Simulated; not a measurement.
An input:

Input:
```yaml
crystal:
  lattice:
    - [2.72, 0.0, 0.0]
    - [0.0, 2.72, 0.0]
    - [0.0, 0.0, 2.72]
  atoms:
    - { symbol: Al, position: [0.0, 0.0, 0.0] }
kpoints:
  mp_grid: { grid: [15, 15, 15] }
basis: { xc_grid: 2 }
hamiltonian:
  xc: pbe
  pseudopotentials: { paw: { folder: ./paw }, kind: paw }
scf:
  occupations: { method: gaussian, width: 0.1 }
relax:
  f_tol: 0.01
  max_steps: 60
  cell: { stress_tol: 0.008 }
output: { eigenvalues: true }
```

Question: How many symmetry operations and irreducible k-points will the run report?

Answer: 48 operations, 120 of 3375 k-points.

Question: With a cutoff of 420 eV, how many plane waves at Γ?

Answer: 389.

It took about 2.6 core-seconds (a rough figure) on shared server cores.

Space group Pm-3m (simple cubic). The start of the workflow was typed in or built on a structure type; neither database checked (COD, Materials Project) lists it. It is not the phase usual at ambient conditions (space group No. 225). The cell was relaxed with PBE under the symmetry of its start; whether a distortion lowers the energy is not shown.

Potentials: the earlier of the program's two PAW sets.

The program is a plane-wave DFT code.
